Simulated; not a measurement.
An input:

Input:
```yaml
crystal:
  lattice:
    - [3.6821635019, 0.0, 0.0]
    - [-1.8410817509, 3.1888471335, 0.0]
    - [0.0, 0.0, 6.1919114475]
  atoms:
    - { symbol: Be, position: [0.3333333333, 0.6666666667, 0.0092525796] }
    - { symbol: S, position: [0.3333333333, 0.6666666667, 0.3444911852] }
    - { symbol: Mg, position: [0.6666666667, 0.3333333333, 0.5108466412] }
    - { symbol: S, position: [0.6666666667, 0.3333333333, 0.905409594] }
kpoints:
  mp_grid: { grid: [9, 9, 5] }
basis: { xc_grid: 2 }
hamiltonian:
  xc: pbesol
  pseudopotentials: { paw: { folder: ./paw }, kind: paw }
scf:
  occupations: { method: gaussian, width: 0.01 }
relax:
  f_tol: 0.002
  max_steps: 60
  cell: { stress_tol: 0.015 }
output: { eigenvalues: true }
```

Problem. How many symmetry operations and irreducible k-points will the run report?

Solution. 6 operations, 50 of 405 k-points.

Problem. With a cutoff of 420 eV, how many plane waves at Γ?

Solution. 1401.

It took around 13 core-seconds (rough) on shared server cores.

Space group P3m1. The start of the workflow was typed in or built on a structure type; neither database checked (COD, Materials Project) lists it. Its standing as an ambient phase is unchecked. The PBEsol relaxation kept the symmetry of its start; its stability against distortions is not shown here.

Potentials: the earlier of the program's two PAW sets. The files were generated under PBE; for other functionals the program regenerates the frozen cores, and for LDA and PBEsol the local potential too.

The program is a plane-wave DFT code.
